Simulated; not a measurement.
# How far is this MgCdS4 from the hull?

These are results of an electronic-structure code, DFT PBE, scalar-relativistic, plane waves, PAW, not measurements. All cells share a 420 eV cutoff and Γ-centred k meshes spaced at most about 0.3 Å⁻¹ (about 0.25 or finer for metals, 2π included). No spin polarisation.

The zero of energy is the elements' standard structures at the same level; no fitted shifts are applied.

All energies are static (0 K, no zero-point motion). The reference form of S is held partly by dispersion forces, which this level lacks.

The competitors are the elements and 16 reference phases of this chemical system (from databases or known types, among them Cd2S, CdS, CdS2, Mg15Cd, Mg2Cd, Mg3Cd, Mg5Cd, Mg7Cd), relaxed at the same level; other known phases may be missing.

The candidate was reached from: HoBeCu4 type (P-6m2).

```cif
data_structure
_symmetry_space_group_name_H-M 'P-6m2'
_symmetry_Int_Tables_number 187
_cell_length_a 6.8330
_cell_length_b 6.8330
_cell_length_c 3.1877
_cell_angle_alpha 90.000
_cell_angle_beta 90.000
_cell_angle_gamma 120.000
_cell_volume 128.90
loop_
_atom_site_label
_atom_site_type_symbol
_atom_site_symmetry_multiplicity
_atom_site_Wyckoff_symbol
_atom_site_fract_x
_atom_site_fract_y
_atom_site_fract_z
_atom_site_occupancy
Mg1 Mg 1 a 0.00000 0.00000 0.00000 1
Cd1 Cd 1 e 0.66667 0.33333 0.00000 1
S1 S 1 c 0.33333 0.66667 0.00000 1
S2 S 3 k 0.65570 0.82785 0.50000 1
```

Question: Is it stable, and against what?

Answer: Not stable. Its formation energy is 0.175 eV/atom. The lowest competing mixture at this composition is this:

```csv
phase,space group,source,share of atoms,ΔE_f (eV/atom)
S,-,element,0.3333,-0.0011
CdS,P6_3mc (No. 186),COD,0.3333,-0.660
MgS,Fm-3m (No. 225),textbook type,0.3333,-1.444
```

The lowest database cell of S (-0.0011) lies slightly below the reference, hence the non-zero entry.

The mixture lies at -0.702 eV/atom, and the candidate lies 0.88 eV/atom above it. The candidate matches no cell in the subsets of the Crystallography Open Database and the Materials Project at hand. A phase this far over the hull is unlikely to be made.
